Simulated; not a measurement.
Given:

WN:
```cif
data_N2W2
_chemical_formula_sum 'W2 N2'
_space_group_name_H-M_alt 'P63/mmc'
_space_group_IT_number 194
_space_group_name_Hall '-P 6c 2c'
_cell_length_a 2.82283
_cell_length_b 2.82283
_cell_length_c 5.75386
_cell_angle_alpha 90.000
_cell_angle_beta 90.000
_cell_angle_gamma 120.000
loop_
_atom_site_label
_atom_site_type_symbol
_atom_site_symmetry_multiplicity
_atom_site_Wyckoff_symbol
_atom_site_fract_x
_atom_site_fract_y
_atom_site_fract_z
_atom_site_occupancy
W1 W 2 a 0.00000 0.00000 0.00000 1
N1 N 2 c 0.33333 0.66667 0.25000 1
```

This is the PBEsol-relaxed structure.

Problem. All from DFT-PBEsol with PAW potentials, unless another level is named. Predict the electronic character.

Solution. metallic (no gap).

Problem. Next, the formation energy from the elements (no fitted shifts)?

Solution. -0.38 eV/atom.

Problem. Predict the density of states at the Fermi level.

Solution. 0.39 states/eV per atom (mean over ±0.08 eV).

Space group P6_3/mmc (NiAs type). The start of the workflow was typed in or built on a structure type; neither database checked (COD, Materials Project) lists it. COD files the formula under space group No. 187, 225, so this cell is another polymorph or a model. Its standing as an ambient phase is unchecked. The cell was relaxed with PBEsol under the symmetry of its start; of distortions, only those at the zone centre were tested. The workflow began spin-polarised and lost its moments. The references are the lowest solids computed at this level, not always the standard phases (solids in place of the gases). Spin–orbit coupling is left out wherever it is not named.

Potentials: the earlier of the program's two PAW sets. The files were generated under PBE; for other functionals the program regenerates the frozen cores, and for LDA and PBEsol the local potential too.
